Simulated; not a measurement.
According to r²SCAN (plane waves, PAW), Li in the nearly bcc (W type) structure (I-43d) relaxes to a = 6.955 Å, the edge of a cubic cell doubled along each axis (twice the edge of the simple bcc cell). Li has 8 nearest neighbours from 3.01 Å (cubic).

Electronic character: metallic (no gap).

The cell lies within 0.08 Å of space group Im-3m (bcc (W type)), so the lower symmetry may be a remainder of the relaxation. The cell was relaxed with r²SCAN under the symmetry of its start.

Potentials: the later of the program's two PAW sets.
